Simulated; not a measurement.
YN (rock salt, Fm-3m) under volume change, PBE in a plane-wave PAW code, scaled uniformly.

```tsv
V (Å³/atom)	E − E(relaxed) (meV/atom)	P (GPa)	gap on the k-mesh (eV)
13.434	70.0	18.32	0.03
13.876	29.4	11.23	0.09
14.319	?	?	?
14.762	0.0	0.00	0.21
15.205	6.3	-4.42	0.26
15.648	?	?	?
16.091	51.1	-11.44	0.34
```

Q: Fill in the missing entries.

A: 
- 15.648, E − E(relaxed) (meV/atom): 23.8
- 15.648, P (GPa): -8.21
- 15.648, gap on the k-mesh (eV): 0.30
- 14.319, E − E(relaxed) (meV/atom): 6.9
- 14.319, P (GPa): 5.18
- 14.319, gap on the k-mesh (eV): 0.15

Q: What does a third-order Birch–Murnaghan fit give for V₀, B₀ and B′?

A: V₀ = 14.76 Å³/atom, B₀ = 159 GPa, B′ = 4.2.

The PBE relaxation kept the symmetry of its start. The run is not spin-polarised. Spin–orbit coupling is left out wherever it is not named.

Potentials: the earlier of the program's two PAW sets.
